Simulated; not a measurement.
Simulated powder pattern, Cu Kα, λ = 1.54184 Å (kinematic, ideal powder, no thermal factors, no anomalous dispersion; the 30 strongest lines at most, above 1 %, up to 2θ = 90°):

| 2θ (°) | I/Imax (%) |
|---|---|
| 21.57 | 18 |
| 27.61 | 100 |
| 37.83 | 23 |
| 41.02 | 36 |
| 41.76 | 35 |
| 47.47 | 23 |
| 52.09 | 13 |
| 52.75 | 2.4 |
| 57.02 | 11 |
| 57.64 | 5.5 |
| 59.36 | 7.6 |
| 62.24 | 10 |
| 66.73 | 2.6 |
| 70.47 | 4.9 |
| 70.99 | 5.4 |
| 71.03 | 6.3 |
| 76.81 | 3.0 |
| 78.81 | 2.8 |
| 83.36 | 1.0 |
| 83.40 | 7.7 |
| 84.87 | 4.3 |
| 84.94 | 3.9 |
| 87.39 | 4.7 |
| 88.96 | 1.1 |

The pattern belongs to a structure relaxed with plane-wave PAW PBEsol.

Which compound is it?
A) B2O3, P3_121 (B on 6c, O on 6c, O on 3a)
B) BeF2, P3_121 (Be on 3a, F on 6c)
C) BeS, zinc blende
D) LiF, rock salt

B, BeF2, P3_121 (Be on 3a, F on 6c)

Give the lattice parameters.

a = 4.757 Å, c = 5.206 Å.

The workflow started from a Materials Project entry (that database holds measured and hypothetical structures alike); the Crystallography Open Database files this formula in space group No. 152, but the cells were not matched. Whether it is the stable phase at ambient conditions was not checked. The cell was relaxed with PBEsol under the symmetry of its start; its stability against distortions is not shown here.

Potentials: the earlier of the program's two PAW sets. The files were generated under PBE; for other functionals the program regenerates the frozen cores, and for LDA and PBEsol the local potential too.
